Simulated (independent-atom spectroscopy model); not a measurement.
**Angle-resolved photoemission from 9 nm Ta on SiC**

Calculated: angle-resolved photoelectron peak ratio of a uniform film on a substrate, with effective attenuation lengths from TPP-2M inelastic mean free paths (nominal band gaps) corrected for elastic scattering by the single-scattering albedo, Dirac-Hartree-Slater cross sections, magic-angle geometry in the dipole approximation. Angles are from the surface normal. Film Ta (15.62 g/cm³) on SiC (3.21 g/cm³), photon energy 5414.7 eV, peaks Ta 3d5/2 (film) and Si 1s (substrate).

Attenuation lengths: 3.84 nm for the film peak in the film, 3.74 nm for the substrate peak in the film and 5.94 nm in the substrate.

The ratio is R = R∞·[1 − exp(−d/(L_f cos θ))]/exp(−d/(L_s cos θ)), with L_f and L_s the first two lengths and R∞ = 2.413 the ratio of the bulk signals, which holds the third.

| emission angle (°) | film/substrate ratio |
| --- | --- |
| 0 | 24.2 |
| 10 | 25.2 |
| 20 | 28.7 |
| 30 | 36.3 |
| 40 | 53.3 |
| 45 | 70.0 |
| 50 | 99.4 |
| 55 | 158 |
